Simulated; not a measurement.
Reading a calculation: AcBi in the rocksalt structure

Method: PBE, scalar-relativistic; no spin polarisation; PAW, 600 eV, 10×10×10 k-mesh, Gaussian smearing of 0.05 eV. The datasets are the program's generated set soft_2.

The cell came from substitution into a structure type; no database entry of this phase was matched, which doesn't show that none exists.

The relaxed structure (symmetry read at 0.01 Å). Symmetry: Fm-3m, No. 225, cubic system. Conventional cell: a = 6.902 Å, b = 6.902 Å, c = 6.902 Å, α = 90.00°, β = 90.00°, γ = 90.00°. Ac (site symmetry m-3m) is surrounded by 6 Bi at 3.45 Å. Bi (site symmetry m-3m) is surrounded by 6 Ac at 3.45 Å. (Neighbours are counted to 15 % beyond the shortest distance.)

Results at this level of theory:

| Quantity | Value |
| --- | --- |
| Volume | 41.09 Å³/atom |
| Band gap | zero (metallic) |
| Density of states at the Fermi level | 0.07 states/(eV·atom) (so small a value isn't resolved on this mesh) |
| Bader charges | Ac 1.60; Bi -1.60 e |
| f electrons (orthogonalised atomic orbitals) | Ac 0.35 |
| Formation energy from the elements (0 K, uncorrected) | -1.02 eV/atom |
| Bulk modulus (Birch–Murnaghan) | 44 GPa |
| Pressure derivative B0′ | 4.2 |

**Question.** Should it be a metal or an insulator?

**Answer.** Formal charges Ac³⁺, Bi³⁻ balance and leave closed shells on every ion, yet the run finds no gap: the anions' valence bands overlap the cations' empty bands by 0.3 eV on the mesh. Semilocal functionals make gaps too small, by up to about 1 eV in such compounds, so the real crystal may have a narrow gap or be a semimetal.

Bader charges against formal ones: Ac +1.60 (+3), Bi −1.60 (−3). The cations give up 53 % of the formal charge; Bader charges stay under formal ones because the anions' density reaches into the cations' basins, the more so the higher the formal charge and the softer the anion.

**Question.** How stiff is it, in energy terms?

**Answer.** B0·V0 = 43.5 GPa × 41.09 Å³ = 11.17 eV/atom sets the scale: near the minimum ΔE ≈ ½ B0 V0 x², with x = V/V0 − 1, and a pressure of 0.4 GPa squeezes the volume by about 1 %. At the ends of the curve: x = −5.5 % predicts 16.9 meV/atom and the run gives 18.6; x = +10.0 % predicts 55.9 meV/atom and the run gives 47.4. The curve is steeper than the parabola on the compressed side and flatter on the expanded side: the bulk modulus rises with pressure.

Spin–orbit coupling, which matters for such heavy elements, is left out.

Time and hardware: 8 of the runs behind this (PBE single point; inputs of 2 atoms) needed 4.1 to 20 s of wall time each (median 5.7 s), on 2 threads (processor not recorded). The program was a development build.
